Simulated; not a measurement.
Relaxed hypothetical NbP (CsCl type):

```xyz
4
Lattice="6.2198 0.0000 0.0000 3.1099 3.1099 0.0000 3.1099 0.0000 3.1099" Properties=species:S:1:pos:R:3 pbc="T T T"
Nb     0.0000     0.0000     0.0000
Nb     3.1099     0.0000     0.0000
P      7.7748     1.5550     1.5550
P      4.6649     1.5550     1.5550
```

A phonon eigenvector at R = (0.5, 0.5, 0.5) is frozen into this cell: atom i moves by Q times the vector below, so Q is the largest atomic displacement, in Å. The cell is held. It is one choice among 3 degenerate patterns. (q is in reciprocal vectors of the primitive cell; the cell shown is doubled to hold the pattern.)

```tsv
atom	x	y	z
P3	0.000	0.000	-1.000
P4	0.000	0.000	1.000
```

Atoms not listed stay in place.

These are PBE (plane waves to 420 eV, PAW, scalar-relativistic) values and carry that method's errors. k mesh 15×15×15 (Γ-centred), Fermi-Dirac smearing 0.05 eV. The energy includes the smearing's −TS. With partly filled bands, energies and forces of such displacements shift with the k mesh and the smearing. NbP is run without spin polarisation. NbP was placed on the CsCl prototype; in this space group it isn't among the measured cells at hand, so it is a hypothetical phase, unless it forms under other conditions. NbP was relaxed with its symmetry unable to fall. The zero of ΔE is the undisplaced structure. The last digit holds for this mesh only.

```tsv
Q (Å)	ΔE (meV/cell)
-0.180	314.9
-0.150	219.8
-0.120	141.2
-0.090	79.7
-0.060	withheld
-0.030	8.9
0.000	0.0
0.030	8.9
0.060	withheld
0.090	79.7
0.120	141.2
0.150	219.8
0.180	314.9
```

Question: Fit an even polynomial form (powers 2, 4) to the given rows and predict ΔE at Q = -0.060.

Answer: Least squares on the 11 given rows: ΔE = (9878)·Q² + (-4900)·Q⁴, in meV/cell with Q in Å; root-mean-square residual 0.02 meV/cell. At -0.060 the fit gives 35.5 meV/cell; the calculation gives 35.5 meV/cell, the same to the digits shown. The quadratic term alone would give 35.6 meV/cell.

(A displaced cell: forces are minus the slopes of the energy, force constants its curvatures, and phonons follow from these.)
